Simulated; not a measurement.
ZnCu in space group Fd-3m (No. 227; Cu on 8b, Zn on 8a) at seven volumes, plane-wave PAW PBEsol, scaled uniformly. One row is withheld.

```csv
V (Å³/atom),P (GPa)
11.216,16.17
11.586,9.78
11.956,?
12.326,-0.01
12.695,-3.73
13.065,-6.83
13.435,-9.41
```

Fit the shown pressures and predict the withheld one.

P = (3/2)B₀(x^(7/2) − x^(5/2))[1 + (3/4)(B′ − 4)(x − 1)] with x = (V₀/V)^(2/3). Least squares on the six rows gives V₀ = 12.325 Å³/atom, B₀ = 135 GPa, B′ = 5.01. At V = 11.956, x = 1.0205 and P = 4.43 GPa. The run itself gave 4.44 GPa.

The start of the workflow was typed in or built on a structure type; neither database checked (COD, Materials Project) lists it. It is not the phase usual at ambient conditions (space group No. 221). Symmetry was held in the PBEsol relaxation; of distortions, only those at the zone centre were tested. No spin polarisation was allowed.

Potentials: the earlier of the program's two PAW sets. The files were generated under PBE; for other functionals the program regenerates the frozen cores, and for LDA and PBEsol the local potential too.
